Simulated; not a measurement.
Relaxed candidate structures of B:

A. R-3m, hexagonal axes (No. 166), hR12, AFLOW prototype A_hR12_166_2h (as in B); a = b = 4.898 Å, c = 12.513 Å, α = β = 90.00°, γ = 120.00°; B 18h (0.237, 0.118, 0.109); B 18h (0.196, 0.392, 0.024)

B. Pm-3m (No. 221), cP1, simple cubic type; a = b = c = 1.8855 Å, α = β = γ = 90.00°; B 1a (0.000, 0.000, 0.000)

C. Cmce (No. 64), oS8, AFLOW prototype A_oC8_64_f (A11, as in Ga); a = 2.938 Å, b = 5.321 Å, c = 3.265 Å, α = β = γ = 90.00°; B 8f (0.000, 0.156, 0.090)

**Question.** Put the candidates in order of energy per atom, lowest first, for r2SCAN (plane waves to 500 eV, PAW, scalar-relativistic).

**Answer.** A (reference, the lowest of the structures calculated here), C (+0.31 eV/atom), B (+1.21 eV/atom)

**Question.** Give each candidate's band gap.

**Answer.** No gap: B, C. A: 1.62 eV (no spin-orbit coupling).

1 run with a doubtful electronic state, a coarser numerical grid, an end not at rest or a source that can't be used is left out. 4 generated cells of layers, chains or molecules, poorly bound without dispersion, are left out. Each run could gain symmetry but not lose that of its start, so entries can be saddle points. A is the structure of α-boron, a known phase; B and C are generated cells that were not matched to a known phase here. Static energies at zero pressure. Each cell has its own k-point mesh; energy differences are given only to the digits this allows. No spin polarisation in the result. Gaps of cells over 8 atoms come from the SCF mesh and high-symmetry points alone.
